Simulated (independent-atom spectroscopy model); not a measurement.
## LuB₂Ru₃: X-ray fluorescence

Material: LuB₂Ru₃, density 10.741 g/cm³ (from a cell in the Crystallography Open Database). Simulated primary fluorescence of a thick homogeneous sample (Sherman equation, xraylib cascade cross sections); no secondary enhancement or detector response. Only a fixed set of main lines is modelled (Kα, Kβ; from Sc Lℓ, Lη, Lα, Lβ1-4,6,15, Lγ1-3; from Gd Mα and Mβ, which are rough), and Siegbahn partners within 80 eV are merged at their weighted mean. Lines under 1 keV or 0.3 % are left out.

Conditions: 40 keV photons, incidence 90°, take-off 30° from the surface.

| energy (keV) | assignment | relative intensity | depth (μm) |
| --- | --- | --- | --- |
| 7.650 | Lu Lα1,2 | 1.4 | 2.5 |
| 8.607 | Lu Lβ4 | 0.38 | 3.3 |
| 8.709 | Lu Lβ1 | 1.3 | 3.4 |
| 8.847 | Lu Lβ3 | 0.54 | 3.6 |
| 9.048 | Lu Lβ2,15 | 0.36 | 3.8 |
| 19.150 | Ru Kα2 | 51.9 | 12 |
| 19.279 | Ru Kα1 | 100.0 | 12 |
| 21.649 | Ru Kβ1,3 | 34.1 | 15 |
| 22.074 | Ru Kβ2 | 5.7 | 16 |

The depth is the 1/e sampling depth of each line in this geometry.

Question: How do the shares of the listed intensity compare with the atomic fractions?

Answer: Ru: 98.0 % of the intensity, 50.0 % of the atoms; Lu: 2.0 % of the intensity, 16.7 % of the atoms. Excitation, fluorescence yield and absorption in the matrix differ from line to line. No peak is listed for B (not excited, outside the range or under the cut).
